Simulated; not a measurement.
According to DFT-PBE with PAW potentials, In2Pt in the fluorite or antifluorite type structure (Fm-3m) relaxes to a = 6.478 Å. Pt has 8 nearest neighbours from 2.81 Å (cubic). Against the elements it lies at -475 meV/atom, with no fitted shifts.

Electronic character: metallic (no gap).

The first step of the workflow began from a Materials Project structure, measured or hypothetical; the Crystallography Open Database files this formula in space group No. 225, but the cells were not matched. Whether it is the stable phase at ambient conditions was not checked. The PBE relaxation kept the symmetry of its start; whether a distortion lowers the energy is not shown. No spin polarisation was allowed. The references are the lowest solids computed at this level, not always the standard phases. Spin–orbit coupling is left out wherever it is not named.

Potentials: the later of the program's two PAW sets.
